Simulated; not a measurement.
Phonons of a relaxed structure of TePb by density-functional perturbation theory (low response-accuracy setting, no LO–TO term) at Γ and zone-boundary points with q components 0 or ½ of the primitive reciprocal vectors. All values below come from r2SCAN (plane waves to 500 eV, PAW, scalar-relativistic). Γ-centred k-mesh 6×6×6, Fermi–Dirac smearing 0.05 eV. The values are rounded to 5 cm⁻¹; in metals and narrow-gap cells they move by 10 % and more with mesh and smearing.

```
TePb
1.0
    0.00000     3.26711     3.26711
    3.26711     0.00000     3.26711
    3.26711     3.26711     0.00000
Te Pb
1 1
Direct
  0.00000   0.00000   0.00000
  0.50000   0.50000   0.50000
```

Space group Fm-3m (No. 225), rock salt type.

Task: Are there soft modes? Where, and how strong?

Result: The softest modes, the three optical ones at Γ, are slightly imaginary, about 10i cm⁻¹, within the 15i cm⁻¹ that we allow for numerical noise: the structure is at the edge of an instability, and these data cannot settle on which side. Other wavevectors were not sampled.

Task: Give the phonon wavenumbers.

Result: 
| q | wavenumbers (cm⁻¹; i marks imaginary) |
|---|---|
| Γ | 10i (×3), 0 (×3) |
| L (½, 0, 0) | 50 (×2), 90, 95 (×2), 105 |
| X (½, ½, 0) | 25 (×2), 30, 60 (×2), 70 |

No spin polarisation in the result.
